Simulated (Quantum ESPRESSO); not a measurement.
How field gradients follow strain in MgZn$_{3}$S$_{4}$ (P-43m)

```
CELL_PARAMETERS angstrom
      5.45480     0.00000     0.00000
      0.00000     5.45480     0.00000
      0.00000     0.00000     5.45480
ATOMIC_POSITIONS crystal
  Mg 0.50000 0.50000 0.50000
  Zn 0.00000 0.00000 0.50000
  Zn 0.50000 0.00000 0.00000
  Zn 0.00000 0.50000 0.00000
  S  0.75633 0.75633 0.24367
  S  0.75633 0.24367 0.75633
  S  0.24367 0.24367 0.24367
  S  0.24367 0.75633 0.75633
```
The cell was made here from a computed Materials Project entry: atoms relaxed in the unchanged cell (PBE without dispersion, pw.x of a modified build of Quantum ESPRESSO, symmetry kept). The parent is MgZn3S4 in P-43m; whether this form has been observed was not checked. Stability against distortions was not tested.

The last row's change in full: strained by +2 % along the cube axis and by -1 % across it, atoms relaxed (PBE, pw.x of Quantum ESPRESSO); the other rows go along the same path.

Method: field gradients by the PAW reconstruction of the field gradient on a scalar-relativistic PBE ground state (Quantum ESPRESSO, JTH datasets), 20 Ha, k-mesh 4×4×4 through Γ. Values are those of the named site's first atom. Cores are frozen. Against all-electron runs on small test molecules, this scheme's |Vzz| missed by +4 % on Zn, −3 % on S. Mg had no test against all-electron runs. Static lattice: thermal averaging is not included.

Unchanged cell: Vzz Mg (a.u.) = 0.000, Vzz Zn1 (a.u.) = -0.084.

Q: How do these values move along the path (axial strain (%): -2, +2)?

A: 
```json
[
 {"axial strain (%)": "-2", "Vzz Mg (a.u.)": "0.023", "Vzz Zn1 (a.u.)": "-0.035"},
 {"axial strain (%)": "0", "Vzz Mg (a.u.)": "0.000", "Vzz Zn1 (a.u.)": "-0.084"},
 {"axial strain (%)": "+2", "Vzz Mg (a.u.)": "-0.024", "Vzz Zn1 (a.u.)": "-0.130"}
]
```

As single numbers, gradients under 0.02 a.u. lie near what cutoff and mesh leave (some 0.003 a.u. in our sweeps); these rows share cutoff and mesh counts, so their differences are steadier.
